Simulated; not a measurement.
Relaxed MgS (rock salt):

```
CELL_PARAMETERS angstrom
      0.00000     5.12917     5.12917
      2.56459     2.56459     5.12917
      2.56459     2.56459     0.00000
ATOMIC_POSITIONS crystal
  Mg 0.00000 0.50000 0.50000
  Mg 0.50000 0.50000 0.50000
  S  0.00000 0.00000 0.00000
  S  0.50000 0.00000 0.00000
```

The atoms are displaced by Q × the pattern below (from a DFPT mode at X = (0.5, 0.5, 0.0), largest move 1; Q in Å), at fixed cell. It is one choice among 2 degenerate patterns. (q is in reciprocal vectors of the primitive cell; the cell shown is doubled to hold the pattern.)

```csv
atom,x,y,z
Mg1,0.000,1.000,0.000
Mg2,0.000,-1.000,0.000
S3,0.000,-0.749,0.000
S4,0.000,0.749,0.000
```

Level of theory: LDA (plane waves to 420 eV, PAW, scalar-relativistic). k mesh 11×11×11 (Γ-centred), Fermi-Dirac smearing 0.05 eV. Energies are smeared free energies. Stress and pressure are positive under compression. MgS was relaxed with its symmetry unable to fall. The relaxation of MgS began in Pnma and ended in this group. ΔE is measured from the undisplaced structure.

| Q (Å) | ΔE (meV/cell) | P (GPa) | −dE/dQ from forces (eV/Å) |
|---|---|---|---|
| -0.280 | 210.7 | -0.21 | 1.634 |
| -0.233 | 142.4 | -0.17 | 1.299 |
| -0.187 | 89.0 | -0.12 | 0.996 |
| -0.140 | 49.1 | -0.07 | 0.719 |
| -0.093 | 21.5 | -0.03 | 0.466 |
| -0.047 | 5.3 | -0.01 | 0.229 |
| 0.000 | 0.0 | 0.00 | 0.000 |
| 0.047 | 5.3 | -0.01 | -0.229 |
| 0.093 | 21.5 | -0.03 | -0.466 |
| 0.140 | 49.1 | -0.07 | -0.719 |
| 0.187 | 89.0 | -0.12 | -0.996 |
| 0.233 | 142.4 | -0.17 | -1.299 |
| 0.280 | 210.7 | -0.21 | -1.634 |

Summary:

* **Energy at Q = 0.280 Å**: 210.7 meV/cell
* **Space group of the distorted cell**: Cmcm (No. 63), lowered from Fm-3m
* **Symmetry of the curve**: even: the same for both signs
* **Shape of the curve**: a single well with its minimum at or next to zero displacement
* **Harmonic wavenumber from the curvature (finite differences)**: 125 cm⁻¹
* **Wavenumber by perturbation theory (DFPT, on another k mesh)**: 125 cm⁻¹

(For displaced atoms, the force is minus the slope of the energy, and its curvature is a force constant, which sets phonon frequencies.)
